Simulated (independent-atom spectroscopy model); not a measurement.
Model calculation of the refractive index n = 1 − δ + i β from Henke atomic scattering factors, independent atoms; the tables cover 30 eV to 30 keV.

The intended calculation: Cu₃O₂F₂, density 5.32 g/cm³, photon energy 1253.6 eV.

Q: This was typed. What does the program do?

```yaml
formula: Cu3O2F2
density: -5.32   # g/cm3
photon_energy: 1253.6   # eV
```

A: It refuses the input: density must be positive. The density has a minus sign. The sound input gives δ = 5.845e-04 and β = 2.449e-04.
